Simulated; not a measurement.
A starting guess for AlP:

```
CELL_PARAMETERS angstrom
      3.66148     0.00000     0.00000
     -1.83074     3.17094     0.00000
      0.00000     0.00000     5.10321
ATOMIC_POSITIONS crystal
  Al 0.00000 0.00000 0.00000
  Al 0.00000 0.00000 0.50000
  P  0.33333 0.66667 0.25000
  P  0.66667 0.33333 0.75000
```

### Question
What pressure does the unnamed program at the PBE level (PAW) find here?

### Answer
12.4 GPa.

### Question
Cell and atoms are relaxed under the start's symmetry. What changes?

### Answer
The volume grows by 9.7 % and the energy changes by -157 meV/atom; space group P6_3/mmc. Structure at the end of this first relaxation, on a coarse k-mesh:
```
CELL_PARAMETERS angstrom
      3.59517     0.00000     0.00000
     -1.79758     3.11351     0.00000
      0.00000     0.00000     5.80581
ATOMIC_POSITIONS crystal
  Al 0.00000 0.00000 0.00000
  Al 0.00000 0.00000 0.50000
  P  0.33333 0.66667 0.25000
  P  0.66667 0.33333 0.75000
```

The start of the workflow was typed in or built on a structure type; neither database checked (COD, Materials Project) lists it. It is not the phase usual at ambient conditions (space group No. 216). The cell was relaxed with PBE under the symmetry of its start; its stability against distortions is not shown here.

Potentials: the earlier of the program's two PAW sets.
